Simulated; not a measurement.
CaGaSnH: what symmetry allows forces and stress to be

```
CELL_PARAMETERS angstrom
4.38520 0.00000 0.00000
-2.19260 3.79769 0.00000
0.00000 0.00000 4.96790
ATOMIC_POSITIONS crystal
Ca 0.35308 0.70616 0.00000
Ga 0.00000 0.00000 0.61640
Sn 0.66667 0.33333 0.44650
H 0.00000 0.00000 0.96400
```

All numbers below come from DFT PBEsol, scalar-relativistic, plane waves, PAW.

Cutoff 420 eV; k points 9×9×8 on the computed 4-atom cell (Γ-centred); Gaussian smearing, width 0.05 eV; no spin polarisation.

This distorted cell has space group Cm, with 2 operations.

Without a calculation: in which directions can each atom feel a force?

A force must be left unchanged by every operation that keeps its atom in place, so it lies in the space that those operations leave fixed. Atoms that the group maps onto each other feel forces of one size.
| atom | site symmetry | operations at the site | equivalent to atom | allowed force (Cartesian) |
| --- | --- | --- | --- | --- |
| Ca1 | m | 2 | 1 | in the plane normal to (1.00, 0.00, 0.00) |
| Ga2 | m | 2 | 2 | in the plane normal to (1.00, 0.00, 0.00) |
| Sn3 | m | 2 | 3 | in the plane normal to (1.00, 0.00, 0.00) |
| H4 | m | 2 | 4 | in the plane normal to (1.00, 0.00, 0.00) |

That leaves 8 independent force components of 12, tied by 2 conditions that the forces sum to zero, so 6 remain. A relaxation in this cell that keeps the symmetry moves the atoms in these directions alone.

And the stress tensor?

It must be invariant under the point group, which leaves 4 independent components: xz, xy vanish.

Do the computed values obey this?

Yes. Forces (eV/Å):
```
Ca1  0.000 -0.236 -0.026
Ga2  0.000  0.117 -0.063
Sn3  0.000  0.109  0.109
H4   0.000  0.011 -0.020
```

Stress (GPa, compression positive, xx yy zz yz xz xy): -2.17 -2.14 -1.95 -0.05 0.00 0.00. The program imposes the same operations on density, forces and stress, so this confirms the analysis and is no independent test of the calculation.

The PBEsol single point behind this (4 atoms in its input) needed 65 s of wall time on one thread (processor not recorded). The program was a development build.
